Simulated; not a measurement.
Ge₃H:
```yaml
crystal:
  lattice:
    - [4.07775, 0.00000, 0.00000]
    - [0.00000, 7.88469, 0.00000]
    - [0.00000, 0.00000, 46.00000]
  atoms:
    - { symbol: H, position: [0.25000, 0.27186, 0.39262] }
    - { symbol: Ge, position: [0.25000, 0.33909, 0.42442] }
    - { symbol: H, position: [0.25000, 0.72814, 0.39262] }
    - { symbol: Ge, position: [0.25000, 0.66091, 0.42442] }
    - { symbol: Ge, position: [0.75000, 0.25938, 0.45202] }
    - { symbol: Ge, position: [0.75000, 0.74062, 0.45202] }
    - { symbol: Ge, position: [0.75000, 0.50000, 0.48545] }
    - { symbol: Ge, position: [0.75000, 0.00000, 0.48351] }
    - { symbol: Ge, position: [0.25000, 0.50000, 0.51455] }
    - { symbol: Ge, position: [0.25000, 0.00000, 0.51649] }
    - { symbol: Ge, position: [0.25000, 0.25938, 0.54798] }
    - { symbol: Ge, position: [0.25000, 0.74062, 0.54798] }
    - { symbol: H, position: [0.75000, 0.27186, 0.60738] }
    - { symbol: Ge, position: [0.75000, 0.33909, 0.57558] }
    - { symbol: H, position: [0.75000, 0.72814, 0.60738] }
    - { symbol: Ge, position: [0.75000, 0.66091, 0.57558] }
```
Free-standing layer in the xy plane with vacuum along z and no interaction between images.

Relaxed with PBE. Special points in fractions of this cell's reciprocal vectors: Γ (0.000, 0.000, 0.000); X (0.500, 0.000, 0.000); S (0.500, 0.500, 0.000); Y (0.000, 0.500, 0.000).

Task: List the band energies nearest the valence-band maximum at these points for plane-wave PAW PBE.

Result: In eV from the valence-band maximum; about four levels below and three above (degenerate sets whole), none deeper than 8.9 eV; points with the same levels are listed once.

| k | below | above |
|---|---|---|
| Γ | -0.56 -0.51 -0.30 -0.28 | 1.08 1.16 1.65 1.65 |
| X | -1.63 -1.63 -0.51 -0.51 | 1.10 1.10 2.31 2.31 |
| S | -1.82 -1.82 -1.64 -1.64 | 1.81 1.81 1.97 1.97 |
| Y | -0.84 -0.68 -0.35 0.00 | 0.44 1.40 1.69 |

Space group Pmma (H-ended (001) 2×1 sheet of 6 planes). The layer was typed in or built on a layer type; whether it exists free-standing was not checked. The cell was relaxed with PBE under the symmetry of its start; its stability against distortions is not shown here. Scalar-relativistic: spin–orbit coupling is off unless named, which matters more the heavier the elements.

Potentials: the later of the program's two PAW sets.
